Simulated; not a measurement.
TiAl$_{3}$ (I4/mmm), relaxed with r²SCAN (plane waves, PAW): a = b = 3.8236 Å, c = 8.5627 Å, α = β = γ = 90.00°.

ΔH_f (eV/atom): -0.43
B₀ by P(V) fit (GPa): 115

### Question
The same phase is relaxed and computed with PBE in the same code. What are the cell and these values now?

### Answer
a = 3.845 Å, b = 3.845 Å, c = 8.622 Å, α = 90.00°, β = 90.00°, γ = 90.00°.

- ΔH_f (eV/atom) = -0.39
- B₀ by P(V) fit (GPa) = 105

All cells were relaxed under the symmetry of their starts (and spin orders); stability against distortions was not tested throughout. Rows with no word on spin ran without spin polarisation.

Potentials: the later of the program's two PAW sets.

The program is a plane-wave DFT code.

Formation energies count from the lowest solids of the elements computed at the same level, not from gases.
